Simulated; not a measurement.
Cs2MnCl4 in space group I4/mmm (No. 139; Cs on 4e, Mn on 2a, Cl on 4e, Cl on 4c), DFT-r²SCAN with PAW potentials, all energies at zero smearing, with the estimated change up to a 700 eV cutoff added, with one set of potentials and settings (totals compare only within such a set). Cell of 7 atoms (2 Cs, 1 Mn, 4 Cl): -19624.264 eV.

```
element                            reference phase  E (eV/atom)
-------  -----------------------------------------  -----------
Cs                      Im-3m, 1 atoms in the cell   -5685.9274
Mn       Cmcm, 4 atoms in the cell, spin-polarised   -3904.0010
Cl                       Cmce, 4 atoms in the cell   -1083.6259
```

Formation energy per atom, worked out: (-19624.264 − 2×(-5685.9274) − 1×(-3904.0010) − 4×(-1083.6259))/7 = -1.986 eV/atom (-192 kJ per mol of atoms), at 0 K, without zero-point energy or fitted corrections.

The workflow started from a Materials Project entry (that database holds measured and hypothetical structures alike); the Crystallography Open Database copy checked does not list it. Its standing as an ambient phase is unchecked. Symmetry was held in the r²SCAN relaxation; whether a distortion lowers the energy is not shown. The final state is ferromagnetic, the only order run, not a proven ground state. The cell computed holds one magnetic atom, so no antiferromagnetic order was within reach. Other orbital occupations within this spin state were not tried. No Hubbard U is applied. The references are the lowest solids computed at this level, not always the standard phases (solids in place of the gases). The manganese reference at this level is an antiferromagnetic Cmcm phase, not α-Mn (plain r²SCAN puts it about 0.13 eV/atom below the α-Mn state found). Spin–orbit coupling is left out wherever it is not named.

Potentials: the later of the program's two PAW sets.
